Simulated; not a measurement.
Is this Ga4Si stable against decomposition?

The calculation used DFT PBE, scalar-relativistic, plane waves, PAW. Settings: cutoff 420 eV, Γ-centred meshes spaced at most about 0.3 Å⁻¹, and about 0.25 Å⁻¹ or finer for metals (2π included), Gaussian smearing. No spin polarisation.

The zero of energy is the elements' standard structures at the same level; no fitted shifts are applied.

All energies are static (0 K, no zero-point motion).

The competitors are the elements and 1 reference phase of this chemical system (from databases or known types: Ga3Si), relaxed at the same level; other known phases may be missing.

The candidate was reached from: Co4H type (P-3m1).

```cif
data_structure
_symmetry_space_group_name_H-M 'P 1'
_symmetry_Int_Tables_number 1
_cell_length_a 3.0849
_cell_length_b 3.0849
_cell_length_c 11.1364
_cell_angle_alpha 90.000
_cell_angle_beta 90.000
_cell_angle_gamma 120.000
_cell_volume 91.78
loop_
_atom_site_label
_atom_site_type_symbol
_atom_site_fract_x
_atom_site_fract_y
_atom_site_fract_z
_atom_site_occupancy
Ga1 Ga 0.33333 0.66667 0.81453 1
Ga2 Ga 0.33333 0.66667 0.39290 1
Ga3 Ga 0.66667 0.33333 0.18547 1
Ga4 Ga 0.66667 0.33333 0.60710 1
Si1 Si 0.00000 0.00000 0.00000 1
```

Problem. Is it stable, and against what?

Solution. Not stable. Its formation energy is 0.157 eV/atom. The lowest competing mixture at this composition is this:

```tsv
phase	space group	source	share of atoms	ΔE_f (eV/atom)
Ga	-	element	0.8000	-0.0013
Si	-	element	0.2000	-0.0007
```

The lowest database cells of Ga (-0.0013) and Si (-0.0007) lie slightly below the reference, hence the non-zero entries.

The mixture lies at -0.001 eV/atom, and the candidate lies 158 meV/atom above it. The candidate matches no cell in the subsets of the Crystallography Open Database and the Materials Project at hand. It is metastable at best. Whether it is a true minimum wasn't tested by phonons.
